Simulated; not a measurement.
An input:

Input:
```yaml
crystal:
  lattice:
    - [4.0400605301, 0.0, 0.0]
    - [0.0, 4.0400605301, 0.0]
    - [0.0, 0.0, 5.7779209578]
  atoms:
    - { symbol: La, position: [0.5, 0.0, 0.7160977055] }
    - { symbol: La, position: [0.0, 0.5, 0.2839022945] }
    - { symbol: O, position: [0.0, 0.0, 0.5] }
    - { symbol: O, position: [0.5, 0.5, 0.5] }
    - { symbol: F, position: [0.5, 0.5, 0.0] }
    - { symbol: F, position: [0.0, 0.0, 0.0] }
kpoints:
  mp_grid: { grid: [7, 7, 5] }
basis: { xc_grid: 2 }
hamiltonian:
  xc: pbesol
  pseudopotentials: { kind: paw }
scf:
  occupations: { method: gaussian, width: 0.01 }
relax:
  f_tol: 0.002
  max_steps: 60
  cell: { stress_tol: 0.015 }
output: { eigenvalues: true }
```

Task: How many symmetry operations and irreducible k-points will the run report?

Result: 16 operations, 30 of 245 k-points.

Task: With a cutoff of 420 eV, how many plane waves at Γ?

Result: 1875.

It took roughly 8 core-seconds on shared server cores.

Space group P4/nmm. The first step of the workflow began from a Materials Project structure, measured or hypothetical; the Crystallography Open Database copy checked does not list it. COD files the formula under space group No. 166, so this cell is another polymorph or a model. Its standing as an ambient phase is unchecked. The PBEsol relaxation kept the symmetry of its start; its stability against distortions is not shown here. Scalar-relativistic: spin–orbit coupling is off unless named, which matters more the heavier the elements.

Potentials: the later of the program's two PAW sets.

The program is a plane-wave DFT code.
